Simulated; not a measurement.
A plane-wave DFT run (scalar-relativistic PAW potentials unless the input names others): input and command.

```yaml
crystal:
  lattice:
    - [0.0, 3.3251990497, 3.3251990497]
    - [3.3251990497, 0.0, 3.3251990497]
    - [3.3251990497, 3.3251990497, 0.0]
  atoms:
    - { symbol: Ge, position: [0.25, 0.25, 0.25] }
    - { symbol: Bi, position: [0.0, 0.0, 0.0] }
  symmetry: { detect: false }
basis:
  ecutwfc: 420
kpoints:
  mp_grid: { grid: [8, 8, 8] }
hamiltonian:
  xc: pbe
scf:
  occupations: { method: gaussian, width: 0.1 }
output:
  forces: true
  eigenvalues: true
  stress: true
```

```bash
dft run input.yaml --threads 1 --pin off --max-ram 2560MiB --backend cpu --events-out ev --progress --plain --runs-dir out
```

Abridged log:
```
Basis set: ecut = 420 eV, 1459 PW (Γ), exchange–correlation on 64×64×64 points (8 copies of the dense FFT grid, shifted against one another)
Bands: 19, of which v1, the nominal top of the filled ones, is band 15 counted from 1 (14 counted from 0)
Symmetry: 1 space group operations
k-points: 260 of 512 (time reversal used)
SCF iter   1: F=—  HF=-16690.866852 eV  |F-HF|=—  |Δ(HF+E_count)|=         —  Δρ=1.18e-3  dr2=1.44e-3  ethr=1.77e-3  ⟨swp⟩=5.9  Hψ=24261  notcnv=0
SCF iter   2: F=—  HF=-16690.865726 eV  |F-HF|=—  |Δ(HF+E_count)|=   1.13e-3  Δρ=6.16e-4  dr2=4.72e-4  ethr=4.96e-6  ⟨swp⟩=2.1  Hψ=9612  notcnv=0
SCF iter   3: F=—  HF=-16690.865722 eV  |F-HF|=—  |Δ(HF+E_count)|=   4.26e-6  Δρ=4.98e-4  dr2=1.99e-4  ethr=1.63e-6  ⟨swp⟩=2.0  Hψ=8675  notcnv=0
SCF iter   4: F=—  HF=-16690.865636 eV  |F-HF|=—  |Δ(HF+E_count)|=   8.58e-5  Δρ=1.22e-4  dr2=2.16e-5  ethr=6.87e-7  ⟨swp⟩=2.0  Hψ=8464  notcnv=0
SCF iter   5: F=—  HF=-16690.865634 eV  |F-HF|=—  |Δ(HF+E_count)|=   1.92e-6  Δρ=7.32e-5  dr2=1.85e-6  ethr=7.46e-8  ⟨swp⟩=2.0  Hψ=8714  notcnv=0
SCF iter   6: F=—  HF=-16690.865633 eV  |F-HF|=—  |Δ(HF+E_count)|=   1.28e-6  Δρ=1.51e-5  dr2=1.30e-7  ethr=6.40e-9  ⟨swp⟩=2.0  Hψ=8690  notcnv=0
SCF iter   7: F=-16690.865633 eV  HF=-16690.865633 eV  |F-HF|=4.89e-9  |Δ(HF+E_count)|=   2.93e-8  Δρ=3.24e-6  dr2=5.97e-9  ethr=3.45e-10  ⟨swp⟩=6.7  Hψ=22431  notcnv=0
SCF 1 converged in 7 iterations: F = -16690.865633 eV  dr2 = 5.97e-9
SCF converged after 7 iterations
Free energy (F): -16690.865633 eV
Harris-Foulkes:  -16690.865633 eV  (|F-HF|=4.89e-9)
Internal energy: -16690.849851 eV  (E = F + TS)
E sigma→0 (E₀):  -16690.857742 eV
Entropy (-TS):   -0.015782 eV (-7.891 meV/atom)
Fermi energy:    6.717865 eV
--- Forces (eV/Å), atoms counted from 1 ---
  atom   1  Ge     0.00000015    -0.00000103     0.00000016
  atom   2  Bi    -0.00000003     0.00000033    -0.00000016
--- Stress (GPa, compression-positive) ---
       -0.190042      -0.000001       0.000005
       -0.000001      -0.190042      -0.000002
        0.000005      -0.000002      -0.190042
  P = ⅓ Tr σ = -0.1900 GPa (-1.900 kbar)
```

Apart from outputs, empty bands and the relaxation, which only the reference makes, the input differs from a reference run on usual settings in crystal.symmetry: not typed → {"detect": false}; kpoints.mp_grid.grid: [12, 12, 12] → [8, 8, 8]. The reference, at the same geometry, ended its own course with pressure 0.01 GPa, largest force 0.000 eV/Å, no gap on the mesh. This run converged in 7 SCF iterations with an energy at zero smearing 1.71 meV/atom above the reference's, pressure -0.19 GPa, largest force 0.000 eV/Å, no gap on the mesh. Its k mesh is looser than usual, and the result moved.

The run took 21 s on 1 thread of Intel(R) Xeon(R) 6975P-C (Granite Rapids), on a shared host, peak memory 0.65 GiB.